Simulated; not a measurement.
Input file for the program:

Input:
```yaml
crystal:
  lattice:
    - [3.2242828171, 0.0, 0.0]
    - [-1.6121414085, 2.7923108286, 0.0]
    - [0.0, 0.0, 13.3019790372]
  atoms:
    - { symbol: Si, position: [0.3333333333, 0.6666666667, 0.75] }
    - { symbol: Si, position: [0.6666666667, 0.3333333333, 0.25] }
    - { symbol: Hf, position: [0.3333333333, 0.6666666667, 0.0960526321] }
    - { symbol: Hf, position: [0.6666666667, 0.3333333333, 0.5960526321] }
    - { symbol: Hf, position: [0.6666666667, 0.3333333333, 0.9039473679] }
    - { symbol: Hf, position: [0.3333333333, 0.6666666667, 0.4039473679] }
    - { symbol: N, position: [0.0, 0.0, 0.0] }
    - { symbol: N, position: [0.0, 0.0, 0.5] }
kpoints:
  mp_grid: { grid: [15, 15, 3] }
basis: { xc_grid: 2 }
hamiltonian:
  xc: pbe
  pseudopotentials: { paw: { folder: ./paw }, kind: paw }
scf:
  occupations: { method: gaussian, width: 0.05 }
relax:
  f_tol: 0.01
  max_steps: 60
  cell: { stress_tol: 0.015 }
output: { eigenvalues: true }
```

Output (shortened):

```
Pseudopotential: Si, paw, valence charge 4
Pseudopotential: Hf, paw, valence charge 26
Pseudopotential: N, paw, valence charge 5
Functional definition: PBE
Crystal: 8 atoms, lattice volume = 119.760 Å³
Basis set: ecut = 420 eV, 2397 PW (Γ), exchange–correlation on 48×48×180 points (8 copies of the dense FFT grid, shifted against one another)
Bands: 74, of which v1, the nominal top of the filled ones, is band 61 counted from 1 (60 counted from 0)
Symmetry: 24 space group operations
Space group: P63/mmc (ITA 194), of the structure as read, at distance tolerance 4.9e-5 Å
k-points: 54 of 675
SCF 1 converged in 11 iterations: F = -64937.095506 eV  dr2 = 2.44e-8
relax step   1: F+E_penalty+E_count = -64937.09550557 eV  Δ(F+E_penalty+E_count) = +0.000e0 eV  max|allowed force component| = 3.848e-2 eV/Å  Δτ_max = 0.0000 Å  P = -0.045 GPa  Ω = 119.760 Å³  (11 SCF iters, dr2 threshold 1.00e-7 eV, accepted)
Crystal: 8 atoms, lattice volume = 119.408 Å³
Basis set: ecut = 420 eV, 2373 PW (Γ), exchange–correlation on 48×48×180 points (8 copies of the dense FFT grid, shifted against one another)
SCF 2 converged in 6 iterations: F = -64937.095236 eV  dr2 = 2.18e-8
relax step   2: F+E_penalty+E_count = -64937.09523588 eV  Δ(F+E_penalty+E_count) = +2.697e-4 eV  max|allowed force component| = 7.517e-2 eV/Å  Δτ_max = 0.0053 Å  P = +0.210 GPa  Ω = 119.408 Å³  energy of the carried Pulay correction = +3.178e-4 eV  (6 SCF …
Crystal: 8 atoms, lattice volume = 119.662 Å³
SCF 3 converged in 9 iterations: F = -64937.096135 eV  dr2 = 2.08e-12
relax step   3: F+E_penalty+E_count = -64937.09613543 eV  Δ(F+E_penalty+E_count) = -6.299e-4 eV  max|allowed force component| = 1.392e-4 eV/Å  Δτ_max = 0.0018 Å  P = -0.007 GPa  Ω = 119.662 Å³  energy of the carried Pulay correction = +8.865e-5 eV  (9 SCF iters, accepted)
Crystal: 8 atoms, lattice volume = 119.649 Å³
SCF 4 converged in 6 iterations: F = -64937.096150 eV  dr2 = 1.25e-11
relax step   4: F+E_penalty+E_count = -64937.09614954 eV  Δ(F+E_penalty+E_count) = -1.411e-5 eV  max|allowed force component| = 6.442e-4 eV/Å  Δτ_max = 0.0000 Å  P = +0.008 GPa  Ω = 119.649 Å³  energy of the carried Pulay correction = +1.002e-4 eV  (6 SCF …
Crystal: 8 atoms, lattice volume = 119.649 Å³
SCF 5 converged in 9 iterations: F = -64937.096073 eV  dr2 = 2.08e-16
  Residual-converged pass: ⟨swp⟩=1.1  Hψ=4287  notcnv=0  max |occ|·‖R‖ = 9.5e-9 eV (tolerance 1.0e-8 eV)  dr2=2.08e-16  dr2_onsite=3.15e-15  max |Δocc| = 5.0e-13
relax step   5: F+E_penalty+E_count = -64937.09607345 eV  Δ(F+E_penalty+E_count) = +7.609e-5 eV  max|allowed force component| = 6.960e-4 eV/Å  Δτ_max = 0.0000 Å  P = +0.007 GPa  Ω = 119.649 Å³  stress off target by 9.56e-3 GPa  SCF on the basis re-selected at …
SCF converged after 9 iterations
Stability not checked: this state was not tested for a lower state beside it, because too few of the mixer's solves of this state at the end of the SCF gave a …
Free energy (F): -64937.096073 eV
Harris-Foulkes:  -64937.096073 eV  (|F-HF|=0.00e0)
Internal energy: -64937.094059 eV  (E = F + TS)
E sigma→0 (E₀):  -64937.095066 eV
Entropy (-TS):   -0.002015 eV (-0.252 meV/atom)
Fermi energy:    17.815613 eV
--- Per-component energies (eV) ---
  E_band       = 50.608671
  E_kinetic    = 1975.937121
  E_local      = -29879.671029  (includes V_loc(G=0)·N_el)
  E_nonlocal   = 353.569687
  E_hartree    = 14576.278264
  E_xc         = -1301.526348
  E_vxc        = -1271.010042  (∫ρ·V_xc dr)
  E_paw        = -32068.642299  (= ΣΔE_a)
  E_vpaw       = -280.775705  (= ΣTr[D̂ρ^β])
  E_aug_tail   = 0.002114  (compensation charges beyond the density's cutoff)
  E_ewald      = -18593.041568
  E_smearing   = -0.002015  (= −TS)
  E_closure    =  0.000000  (closes the sum)
  Σ components = -64937.096073   (vs F -64937.096073, Δ=0.00e0)
--- Forces (eV/Å), atoms counted from 1 ---
  atom   1  Si     0.00000000     0.00000000     0.00000000
  atom   2  Si     0.00000000     0.00000000     0.00000000
  atom   3  Hf     0.00000000     0.00000000     0.00069600
  atom   4  Hf     0.00000000     0.00000000     0.00069600
  atom   5  Hf     0.00000000     0.00000000    -0.00069600
  atom   6  Hf     0.00000000     0.00000000    -0.00069600
  atom   7  N      0.00000000     0.00000000     0.00000000
  atom   8  N      0.00000000     0.00000000     0.00000000
  max |Σ_I F_I| component: 2.31e-17 eV/Å
--- Stress (GPa, compression-positive) ---
        0.005795       0.000000       0.000000
        0.000000       0.005795       0.000000
        0.000000       0.000000       0.009557
  P = ⅓ Tr σ = 0.0070 GPa (0.070 kbar)
--- Band table (eV; the first three rows and the last of 54) ---
  k-point 0: bands = ["-44.4760", "-44.4757", "-44.4415", "-44.4412", "-13.5635", "-13.5411", "-13.0452", "-13.0197", "-12.9209", "-12.9209", "-12.9198", "-12.9198", "-12.8704", "-12.8704", "-12.8694", "-12.8694", "1.5466", "1.5959", "5.5728", "5.5739", …
  k-point 1: bands = ["-44.4759", "-44.4758", "-44.4414", "-44.4413", "-13.5581", "-13.5469", "-13.0387", "-13.0259", "-12.9206", "-12.9206", "-12.9201", "-12.9201", "-12.8702", "-12.8702", "-12.8696", "-12.8696", "1.5588", "1.5834", "5.5731", "5.5736", …
  k-point 2: bands = ["-44.4741", "-44.4738", "-44.4403", "-44.4400", "-13.5556", "-13.5337", "-13.0508", "-13.0267", "-12.9433", "-12.9410", "-12.9297", "-12.9287", "-12.8953", "-12.8939", "-12.8737", "-12.8726", "1.5848", "1.6302", "5.5755", "5.5766", …
  k-point 53: bands = ["-44.4191", "-44.4191", "-44.4189", "-44.4189", "-13.4509", "-13.4499", "-13.3842", "-13.3842", "-13.3804", "-13.3804", "-13.2384", "-13.2374", "-13.0715", "-13.0715", "-13.0592", "-13.0592", "2.2698", "2.2705", "5.6017", "5.6017", …
--- Relaxed structure (4 steps of the walk, 3 accepted, 1 SCFs on fresh bases) ---
  F+E_penalty+E_count = -64937.09607345 eV   max|allowed force component| = 6.960e-4 eV/Å   (the final SCF, on the basis selected at the relaxed cell)
  cell:  # Å, volume = 119.6491 Å³
    - [3.2196248436220953, -2.882581212219872e-11, 0.0]
    - [-1.6098124217860836, 2.788276905246648, 0.0]
    - [0.0, 0.0, 13.32809916632246]
  atoms:
    - { symbol: Si, position: [0.3333333333333332, 0.6666666666666665, 0.75] }
    - { symbol: Si, position: [0.6666666666666666, 0.33333333333333326, 0.25] }
    - { symbol: Hf, position: [0.3333333333333332, 0.6666666666666665, 0.09618279646835529] }
    - { symbol: Hf, position: [0.6666666666666666, 0.33333333333333326, 0.5961827964683553] }
    - { symbol: Hf, position: [0.6666666666666666, 0.33333333333333326, 0.9038172035316445] }
    - { symbol: Hf, position: [0.3333333333333332, 0.6666666666666665, 0.40381720353164463] }
    - { symbol: N, position: [0.0, 0.0, 0.0] }
    - { symbol: N, position: [0.0, 0.0, 0.5] }
```

Cost: roughly 4 core-minutes on shared cores.

Space group P6_3/mmc. The start of the workflow was typed in or built on a structure type; neither database checked (COD, Materials Project) lists it. Whether it is the stable phase at ambient conditions was not checked. The cell was relaxed with PBE under the symmetry of its start; its stability against distortions is not shown here. The run is not spin-polarised. Spin–orbit coupling is left out wherever it is not named.

Potentials: the earlier of the program's two PAW sets.

The program is a plane-wave DFT code.
